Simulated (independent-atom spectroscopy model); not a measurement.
Calculated: specular X-ray reflectivity by Parratt recursion with Névot-Croce roughness and Henke factors; no beam divergence or background; θ is the grazing angle of incidence, not 2θ. Photon energy 8047.8 eV (λ = 1.5406 Å).

**Question.** A film of AlN lies on Al₂O₃ (density 3.95 g/cm³, roughness 0.82 nm). What thickness, density and surface roughness give this curve?

```csv
θ (°),log₁₀ R
0.1,0.00
0.15,-0.01
0.2,-0.01
0.25,-0.03
0.3,-1.55
0.35,-1.92
0.4,-1.72
0.45,-1.83
0.5,-2.06
0.55,-2.41
0.6,-2.85
0.65,-3.23
0.7,-3.24
0.75,-3.13
0.8,-3.10
0.85,-3.17
0.9,-3.33
0.95,-3.57
1,-3.83
1.05,-4.00
1.1,-4.00
1.15,-3.95
1.2,-3.94
1.25,-4.00
1.3,-4.12
1.35,-4.28
1.4,-4.44
1.45,-4.54
1.5,-4.57
1.55,-4.57
1.6,-4.58
1.65,-4.63
1.7,-4.72
1.75,-4.82
1.8,-4.92
1.85,-5.00
1.9,-5.04
1.95,-5.07
2,-5.11
2.05,-5.16
2.1,-5.22
2.15,-5.29
2.2,-5.36
2.25,-5.42
2.3,-5.47
2.35,-5.52
2.4,-5.56
2.45,-5.61
2.5,-5.66
2.55,-5.72
2.6,-5.78
2.65,-5.83
2.7,-5.88
2.75,-5.93
2.8,-5.98
2.85,-6.03
2.9,-6.08
2.95,-6.13
3,-6.18
3.05,-6.23
```

**Answer.** The curve was made with thickness 10.8 nm, density 2.86 g/cm³ and roughness 0.28 nm. In a fit the fringe spacing fixes the thickness, the fringe contrast the density (the film is lighter than the substrate, whose critical angle can dominate), and the decay at high angle the roughness. Three successive clear minima on this grid, from 0.35° to 1.1°, give λ/(2Δsin θ) ≈ 12 nm without a refraction correction.
